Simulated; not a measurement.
Cu3Se2:
Space group P-42₁m (No. 113); a = 6.329 Å, b = 6.329 Å, c = 4.326 Å, α = 90.00°, β = 90.00°, γ = 90.00°

```
atom  site  symmetry       x       y       z
----  ----  --------  ------  ------  ------
Cu      2a      -4..  0.0000  0.0000  0.0000
Cu      4e       ..m  0.3546  0.1454  0.2399
Se      4e       ..m  0.7301  0.2301  0.2645
```

This is the r²SCAN-relaxed structure.

Question: All from DFT-r²SCAN with PAW potentials, unless another level is named. Estimate the electronic character.

Answer: metallic (no gap).

Question: Give the formation energy from the elements (no fitted shifts).

Answer: -0.19 eV/atom.

Question: Give the density of states at the Fermi level.

Answer: 1.3 states/eV per atom (mean over ±0.08 eV).

Space group P-42_1m. The workflow started from a Materials Project entry (that database holds measured and hypothetical structures alike); the Crystallography Open Database files this formula in space group No. 113, but the cells were not matched. Its standing as an ambient phase is unchecked. The cell was relaxed with r²SCAN under the symmetry of its start; its stability against distortions is not shown here. The run is not spin-polarised. The references are the lowest solids computed at this level, not always the standard phases. Spin–orbit coupling is left out wherever it is not named.

Potentials: the later of the program's two PAW sets.
